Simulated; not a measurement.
How far is this HfSi₂N₂ from the hull?

The calculation used an electronic-structure code, DFT PBE, scalar-relativistic, plane waves, PAW. All cells share a 420 eV cutoff and Γ-centred k meshes spaced at most about 0.3 Å⁻¹ (about 0.25 or finer for metals, 2π included). No spin polarisation.

Formation energies are uncorrected and refer to the elements' standard structures at the same level (N₂ as a molecule).

All energies are static (0 K, no zero-point motion). Weakly bound directions are ill-defined at this level, which has no dispersion term (HfSi2N2 P-3m1). These runs have no spin–orbit coupling, which can matter for Hf.

The competitors are the elements and 13 reference phases of this chemical system (from databases or known types, among them Hf2N, Hf2Si, Hf3N2, Hf3N4, Hf3Si2, Hf4N3, Hf5Si3, Hf5Si3N), relaxed at the same level; other known phases may be missing.

The candidate was reached from: BaCd2P2 type (P-3m1).

```yaml
crystal:
  lattice:
    - [2.90284, 0.00000, 0.00000]
    - [-1.45142, 2.51393, 0.00000]
    - [0.00000, 0.00000, 10.33647]
  atoms:
    - { symbol: Hf, position: [0.00000, 0.00000, 0.00000] }
    - { symbol: Si, position: [0.66667, 0.33333, 0.74628] }
    - { symbol: Si, position: [0.33333, 0.66667, 0.25372] }
    - { symbol: N, position: [0.66667, 0.33333, 0.31194] }
    - { symbol: N, position: [0.33333, 0.66667, 0.68806] }
```

The lowest competing mixture at this composition:

```
phase       space group             source  share of atoms  ΔE_f (eV/atom)
  HfN   Fm-3m (No. 225)      textbook type          0.1143          -1.657
 HfSi     Pnma (No. 62)  Materials Project          0.2857          -0.813
Si3N4  P6_3/m (No. 176)                COD          0.6000          -1.061
```

Question: What are the hull's energy here, the candidate's formation energy and its margin?

Answer: The hull lies at -1.058 eV/atom, the weighted sum of the last column. The candidate has -0.304 eV/atom, which is 0.75 eV/atom above it. The candidate matches no cell in the subsets of the Crystallography Open Database and the Materials Project at hand. A phase this far over the hull is unlikely to be made.
